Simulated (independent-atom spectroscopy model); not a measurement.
Calculated for a thin film: kinematic factor at the mean atomic weight, Rutherford cross section in the laboratory frame with L'Ecuyer screening, area = atoms × cross section. Energy loss, isotope splitting and nuclear resonances are left out, resolution is ideal, and atoms about as light as the ion give no peak. Conditions: 1.5 MeV ⁴He ions, scattering angle 170°.

**Question.** Which composition gives this spectrum?

```
energy (keV)  relative intensity
         849                 5.7
        1144                93.4
        1339               100.0
```

In this model the signal per atom, relative to the largest, is 0.0568 for the peak at 849, 0.233 for the peak at 1144, 1.00 for the peak at 1339.

A. CeSiNi
B. CeSiNi₄
C. CeSi₂Ni₉
D. Ce₃Si₄Ni₄

**Answer.** B. Assignments: 849 Si, 1144 Ni, 1339 Ce. Intensity over signal per atom gives Si 5.7/0.0568 ≈ 100, Ni 93.4/0.233 ≈ 400, Ce 100.0/1.00 ≈ 100, in the ratio 1 : 4 : 1.
